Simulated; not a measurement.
Clean, relaxed (001) surface of Al3Ru2, space group I4/mmm (No. 139) (top face towards +c; atoms held fixed, by place in the list: 1, 2, 3, 4, 5):

```yaml
crystal:
  lattice:
    - [3.10156, 0.00000, 0.00000]
    - [0.00000, 3.10156, 0.00000]
    - [0.00000, 0.00000, 29.74825]
  atoms:
    - { symbol: Al, position: [0.50000, 0.50000, 0.28573] }
    - { symbol: Ru, position: [0.00000, 0.00000, 0.32816] }
    - { symbol: Al, position: [0.50000, 0.50000, 0.37932] }
    - { symbol: Ru, position: [0.00000, 0.00000, 0.43048] }
    - { symbol: Al, position: [0.50000, 0.50000, 0.47292] }
    - { symbol: Al, position: [0.00000, 0.00000, 0.52590] }
    - { symbol: Ru, position: [0.50000, 0.50000, 0.56899] }
    - { symbol: Al, position: [0.00000, 0.00000, 0.61928] }
    - { symbol: Ru, position: [0.50000, 0.50000, 0.67180] }
    - { symbol: Al, position: [0.00000, 0.00000, 0.71182] }
```

Method: DFT PBE, scalar-relativistic, plane waves, PAW. Plane waves to 420 eV, a k mesh through Γ of 9×9×1 on the computed 10-atom cell and Gaussian smearing (0.10 eV); no spin polarisation. A dipole correction removes the field between periodic images along c.

E_ads counts from the clean slab and the free adsorbate (spin-polarised where it has unpaired electrons); negative means bound. With the adsorbate the cell is lengthened along c to keep the vacuum.

Q: H (atom) is put at the top (Al) at (0.00, 0.00) site, one adsorbate per 9.6 Å². What structure does it relax to?

A: E_ads = -1.97 eV. Contacts: H–Al 1.60 Å.

```xyz
11
Lattice="3.1016 0.0000 0.0000 0.0000 3.1016 0.0000 0.0000 0.0000 31.7482" Properties=species:S:1:pos:R:3 pbc="T T T"
Al    1.5508    1.5508    8.5000
Ru    0.0000    0.0000    9.7623
Al    1.5508    1.5508   11.2842
Ru    0.0000    0.0000   12.8061
Al    1.5508    1.5508   14.0685
Al    0.0000    0.0000   15.6392
Ru    1.5508    1.5508   16.9017
Al    0.0000    0.0000   18.4490
Ru    1.5508    1.5508   19.8977
Al    0.0000    0.0000   21.3585
H     0.0000    0.0000   22.9599
```

Each end is the local minimum or symmetric point that its start leads to.

For at least one of the starts the bottom face's work function also shifts by over 0.1 eV: the slab is too thin to screen the adsorbate, so the work functions aren't converged with thickness.

The adsorbed runs have no spin polarisation, so weakly bound open-shell ends lie too high.

Wall time of the runs, where recorded: PBE single point, 23 s on one thread; PBE cell relaxation (5 atoms), 54 s on 2 threads; PBE relaxation (4 runs, 10 to 11 atoms), 35 s to 5.9 min each on one thread. They ran on various AMD EPYC and Intel Xeon processors (where recorded). Launch command of the longest: `dft run input.yaml --threads 1 --pin off --max-ram 2560MiB --backend cpu --events-out ev --progress --plain --runs-dir out`. Each time covers all that its run computed. Some hosts were shared, so the times are rough. The program was a development build.
